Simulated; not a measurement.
**An Al vacancy in zincblende AlN, 63 atoms, charge −1**

Method: DFT, PBEsol, PAW, plane waves.

Command:

```sh
dft run in.yaml --threads 2 --pin off --max-ram 20900MiB --runs-dir r --events-out ev --progress --plain --backend cuda --devices 0, --max-vram 18GiB
```

The input less its lattice and atoms (starting moments on atoms near the defect: 2 μB in all):

```yaml
crystal:
  symmetry: { detect: false }
kpoints:
  mp_grid: { grid: [1, 1, 1], shift: [0.25, 0.25, 0.25] }
hamiltonian:
  xc: pbesol
total_charge: -1
magnetization:
  spin_polarized: true
scf:
  occupations: { method: fermi_dirac, width: 0.01 }
relax:
  f_tol: 0.03
  max_steps: 80
  escape_saddle: false
  adjacent_minimum: "off"
output:
  forces: true
  eigenvalues: true
  populations: true
  charged_corrections: { epsilon: 8.5 }
```

Start:

```
Al N
1.0
     8.75544    0.00000    0.00000
     0.00000    8.75544    0.00000
     0.00000    0.00000    8.75544
Al N
31 32
Direct
  0.00114 0.00091 0.00140
  0.99781 0.00362 0.49954
  0.99592 0.49957 0.00331
  0.00122 0.50426 0.50475
  0.49933 0.99702 0.00102
  0.50405 0.00010 0.50093
  0.49922 0.49568 0.99538
  0.25144 0.24889 0.99923
  0.25055 0.24440 0.50129
  0.24818 0.75533 0.00001
  0.24990 0.75027 0.50166
  0.74803 0.24979 0.99642
  0.74892 0.25016 0.50310
  0.75190 0.74700 0.00187
  0.75111 0.75245 0.49987
  0.25000 0.00414 0.24801
  0.25395 0.99788 0.74695
  0.25118 0.49616 0.25059
  0.25159 0.50106 0.75204
  0.74851 0.99966 0.25095
  0.75136 0.99883 0.75088
  0.74948 0.50641 0.25014
  0.74531 0.49630 0.75099
  0.00311 0.25078 0.25022
  0.00205 0.24787 0.74941
  0.00043 0.75102 0.24798
  0.00015 0.74919 0.74963
  0.49823 0.25141 0.25266
  0.49910 0.24668 0.74818
  0.50469 0.74835 0.25419
  0.49909 0.74884 0.75537
  0.12093 0.12589 0.12335
  0.12392 0.12727 0.62748
  0.12223 0.62300 0.12485
  0.12312 0.62613 0.63005
  0.63053 0.12580 0.12178
  0.62477 0.12037 0.62437
  0.62888 0.62386 0.12268
  0.62830 0.62634 0.62610
  0.37527 0.36977 0.12491
  0.37404 0.37507 0.62482
  0.37476 0.87859 0.12455
  0.37565 0.87512 0.62641
  0.87361 0.37720 0.12130
  0.87570 0.37162 0.62294
  0.87740 0.87423 0.12595
  0.87813 0.87218 0.62623
  0.37527 0.12600 0.37042
  0.37280 0.12342 0.87527
  0.37424 0.62620 0.37597
  0.37852 0.62533 0.87712
  0.87166 0.12261 0.37540
  0.87548 0.12925 0.87497
  0.87774 0.62233 0.37516
  0.87856 0.62040 0.87221
  0.11704 0.37191 0.37374
  0.12875 0.37693 0.87509
  0.12344 0.86877 0.37224
  0.12688 0.87250 0.87668
  0.62488 0.37520 0.37623
  0.62409 0.37404 0.87465
  0.62505 0.87862 0.37555
  0.62478 0.87497 0.87026
```

Steps:

```
 step  energy less the first (eV)  largest force component (eV/Å)
start                       0.000                           1.864
    1                      -1.112                           1.171
    2                      -1.501                           0.553
    3                      -1.605                           0.361
    4                      -1.637                           0.074
    5                      -1.639                           0.043
    6                      -1.640                           0.006
```

A structure on the way, about -1.60 eV from the start:

```
Al N
1.0
     8.75544    0.00000    0.00000
     0.00000    8.75544    0.00000
     0.00000    0.00000    8.75544
Al N
31 32
Direct
  0.00011 0.99954 0.99997
  0.99996 0.99934 0.50063
  0.99996 0.50036 0.99992
  0.99984 0.49972 0.50019
  0.50079 0.99936 0.00001
  0.50032 0.99926 0.50024
  0.50028 0.49971 0.99972
  0.24992 0.24928 0.99949
  0.24862 0.24775 0.49796
  0.24994 0.74970 0.00046
  0.24973 0.75071 0.50266
  0.75029 0.24934 0.00034
  0.75101 0.24868 0.50278
  0.75058 0.74993 0.99860
  0.74967 0.74935 0.50032
  0.24981 0.99873 0.24955
  0.24974 0.00014 0.75049
  0.24924 0.49771 0.24916
  0.24984 0.50197 0.75055
  0.75055 0.00019 0.24959
  0.75064 0.99796 0.75057
  0.75072 0.50243 0.24980
  0.74931 0.50024 0.74905
  0.99949 0.24927 0.24966
  0.00043 0.24919 0.75038
  0.00067 0.74983 0.24964
  0.99870 0.74992 0.75052
  0.49798 0.24790 0.24876
  0.50285 0.24876 0.75076
  0.50305 0.75044 0.24989
  0.50042 0.74943 0.74955
  0.12514 0.12460 0.12501
  0.12376 0.12331 0.62549
  0.12432 0.62471 0.12412
  0.12429 0.62551 0.62593
  0.62552 0.12353 0.12383
  0.62622 0.12335 0.62609
  0.62604 0.62549 0.12422
  0.63854 0.63869 0.63809
  0.37469 0.37411 0.12422
  0.35955 0.35855 0.63964
  0.37512 0.87574 0.12413
  0.37453 0.87619 0.62623
  0.87643 0.37457 0.12414
  0.87641 0.37413 0.62602
  0.87564 0.87494 0.12488
  0.87713 0.87640 0.62509
  0.37444 0.12324 0.37442
  0.37501 0.12358 0.87667
  0.36053 0.63957 0.36068
  0.37476 0.62552 0.87607
  0.87679 0.12361 0.37489
  0.87554 0.12448 0.87551
  0.87651 0.62567 0.37460
  0.87684 0.62440 0.87672
  0.12417 0.37403 0.37457
  0.12420 0.37442 0.87648
  0.12414 0.87600 0.37483
  0.12504 0.87485 0.87551
  0.64002 0.35868 0.35986
  0.62607 0.37425 0.87603
  0.62638 0.87621 0.37451
  0.62519 0.87640 0.87705
```

End:

```xyz
63
Lattice="8.7554 0.0000 0.0000 0.0000 8.7554 0.0000 0.0000 0.0000 8.7554" Properties=species:S:1:pos:R:3 pbc="T T T"
Al    0.0008    8.7510    8.7553
Al    8.7548    8.7492    4.3849
Al    8.7548    4.3806    8.7538
Al    8.7539    4.3759    4.3803
Al    4.3858    8.7492    8.7538
Al    4.3812    8.7488    4.3803
Al    4.3812    4.3759    8.7529
Al    2.1893    2.1841    8.7492
Al    2.1829    2.1772    4.3646
Al    2.1918    6.5626    0.0034
Al    2.1955    6.5634    4.3982
Al    6.5682    2.1866    0.0033
Al    6.5682    2.1901    4.3974
Al    6.5704    6.5648    8.7438
Al    6.5474    6.5424    4.4017
Al    2.1892    8.7445    2.1883
Al    2.1916    8.7550    6.5674
Al    2.1832    4.3601    2.1822
Al    2.1959    4.3926    6.5670
Al    6.5685    8.7550    2.1906
Al    6.5703    8.7392    6.5694
Al    6.5680    4.3928    2.1950
Al    6.5468    4.3978    6.5459
Al    8.7501    2.1841    2.1883
Al    0.0043    2.1866    6.5671
Al    0.0044    6.5626    2.1908
Al    8.7448    6.5648    6.5694
Al    4.3656    2.1771    2.1818
Al    4.3981    2.1902    6.5673
Al    4.3992    6.5635    2.1945
Al    4.4025    6.5423    6.5464
N     1.0965    1.0911    1.0956
N     1.0873    1.0822    5.4756
N     1.0881    5.4710    1.0872
N     1.0916    5.4759    5.4805
N     5.4766    1.0822    1.0865
N     5.4815    1.0860    5.4806
N     5.4814    5.4759    1.0907
N     5.5652    5.5614    5.5642
N     3.2806    3.2753    1.0871
N     3.1560    3.1501    5.5918
N     3.2857    7.6672    1.0896
N     3.2841    7.6675    5.4820
N     7.6730    3.2803    1.0895
N     7.6721    3.2791    5.4816
N     7.6664    7.6608    1.0963
N     7.6791    7.6734    5.4733
N     3.2803    1.0823    3.2794
N     3.2857    1.0849    7.6726
N     3.1569    5.5884    3.1558
N     3.2842    5.4772    7.6712
N     7.6734    1.0850    3.2848
N     7.6662    1.0919    7.6653
N     7.6721    5.4773    3.2833
N     7.6787    5.4686    7.6778
N     1.0881    3.2753    3.2796
N     1.0902    3.2803    7.6722
N     1.0905    7.6673    3.2848
N     1.0972    7.6607    7.6654
N     5.5928    3.1502    3.1551
N     5.4825    3.2791    7.6711
N     5.4830    7.6675    3.2832
N     5.4741    7.6734    7.6781
```

Self-consistency was reached.

Time: 15 s of wall time on one NVIDIA H100 with 2 processor threads, on a host shared with other runs; peak host memory 1.3 GiB.

(1) How much energy did the relaxation gain, and which atom moved most?

The moment started at 2 μB and ended at 2.0 μB; no other spin state is shown. The one k point has no symmetry partners, which can distort the end along one axis.

## Answers

(1) 1.64 eV in 6 steps, from a start with small random displacements; atom 60 (N) moved 0.23 Å, the median atom 0.04 Å (drift of the whole cell removed).
